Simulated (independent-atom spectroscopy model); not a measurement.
## Electron backscattering and penetration of Dy₂Pt

Material: Dy₂Pt, density 11.641 g/cm³ (from a DFT-relaxed cell). Monte Carlo simulation with 6000 electron tracks, free-atom Dirac elastic cross sections and the Joy-Luo stopping power; no straggling, secondaries or channelling.

Input settings:

```yaml
task: "sem"
elements: ["Dy", "Pt"]
counts: [2, 1]
density: 11.641   # g/cm^3
beam_energy: [5, 25, 50]   # keV
tilt: 0   # deg
```

Beam tilt 0° from the normal.

```csv
beam (keV),backscatter coefficient,mean exit energy / beam energy,depth holding 99 % of tracks (nm),median deposition depth (nm),radius holding 90 % of exits (nm)
5,0.45,0.75,110,31,51
25,0.46,0.77,1200,360,620
50,0.48,0.78,3700,1000,1900
```

Run: 2.7 s of CPU time on 1 thread of Intel(R) Xeon(R) Processor @ 2.60GHz (shared host), peak memory 0.87 GiB.
